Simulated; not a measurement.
Relaxation of RaSe in the antiNiAs structure, step by step

Method: PBE, scalar-relativistic; no spin polarisation; PAW, 600 eV, Γ-centred 4×4×4 mesh, 0.05 eV Gaussian smearing; PAW files: the program's generated set soft_2.

This is a trial structure: the heavier alkaline earths' oxides and chalcogenides take the rock-salt structure.

```yaml
crystal:
  lattice:
    - [5.4904517541, 0.0, 0.0]
    - [-2.745225877, 4.7548706973, 0.0]
    - [0.0, 0.0, 7.6523455781]
  atoms:
    - { symbol: Ra, position: [0.3333333333, 0.6666666667, 0.25] }
    - { symbol: Ra, position: [0.6666666667, 0.3333333333, 0.75] }
    - { symbol: Se, position: [0.0, 0.0, 0.0] }
    - { symbol: Se, position: [0.0, 0.0, 0.5] }
basis:
  ecutwfc: 600
  ecutrho_ratio: 5
kpoints:
  mp_grid: { grid: [4, 4, 4] }
hamiltonian:
  xc: pbe
scf:
  occupations: { method: gaussian, width: 0.05 }
output:
  forces: true
  stress: true
  eigenvalues: true
relax:
  f_tol: 0.04
  max_steps: 40
  cell: { stress_tol: 0.4, fix: [volume] }
```

Launched as:
```sh
dft run input.yaml --threads 2 --pin off --max-ram 3072MiB --backend cpu --events-out ev --progress --plain --runs-dir out
```

Positions (Å) and forces (eV/Å) at the first step:

```xyz
4
Lattice="5.490 0.000 0.000 -2.745 4.755 0.000 0.000 0.000 7.652" Properties=species:S:1:pos:R:3:forces:R:3 pbc="T T T"
Ra    0.000    3.170    1.913    0.000    0.000    0.000
Ra    2.745    1.585    5.739    0.000    0.000    0.000
Se    0.000    0.000    0.000    0.000    0.000    0.000
Se    0.000    0.000    3.826    0.000    0.000    0.000
```

Where does the relaxation end?

After 4 further evaluations the energy is 185.6 meV/atom lower and the largest force component 0.000 eV/Å; space group P6_3/mmc. The volume was held, and the pressure there is -4.4 GPa, so this isn't the equilibrium cell.
```xyz
4
Lattice="5.118 0.000 0.000 -2.559 4.433 0.000 0.000 0.000 8.805" Properties=species:S:1:pos:R:3 pbc="T T T"
Ra    0.000    2.955    2.201
Ra    2.559    1.478    6.604
Se    0.000    0.000    0.000
Se    0.000    0.000    4.403
```

The course:

| step | E − E(end) (meV/atom) | largest force component (eV/Å) | P (GPa) | a (Å) | b (Å) | c (Å) | accepted |
| --- | --- | --- | --- | --- | --- | --- | --- |
| 1 | 185.58 | 0.000 | -4.05 | 5.490 | 5.490 | 7.652 | yes |
| 2 | 82.93 | 0.000 | -4.21 | 5.360 | 5.360 | 8.030 | yes |
| 3 | 20.92 | 0.000 | -4.32 | 5.235 | 5.235 | 8.416 | yes |
| 4 | 0.01 | 0.000 | -4.42 | 5.118 | 5.118 | 8.805 | yes |
| 5 | 0.00 | 0.000 | -4.42 | 5.118 | 5.118 | 8.805 | yes |

Late in the path the plane-wave basis is renewed for the changed cell, which shifts energy and pressure at the same geometry (Pulay error), so rows before the renewal hold an offset.

Step 2 in full:

```xyz
4
Lattice="5.360 0.000 0.000 -2.680 4.642 0.000 0.000 0.000 8.030" Properties=species:S:1:pos:R:3:forces:R:3 pbc="T T T"
Ra    0.000    3.095    2.007    0.000    0.000    0.000
Ra    2.680    1.547    6.022    0.000    0.000    0.000
Se    0.000    0.000    0.000    0.000    0.000    0.000
Se    0.000    0.000    4.015    0.000    0.000    0.000
```

Cost: 25 s on 2 threads of Intel(R) Xeon(R) Platinum 8488C (Sapphire Rapids), with other jobs on the host, peak memory 1 GiB.

 Scalar-relativistic only: spin–orbit splittings of the heavy atoms' levels are missing.
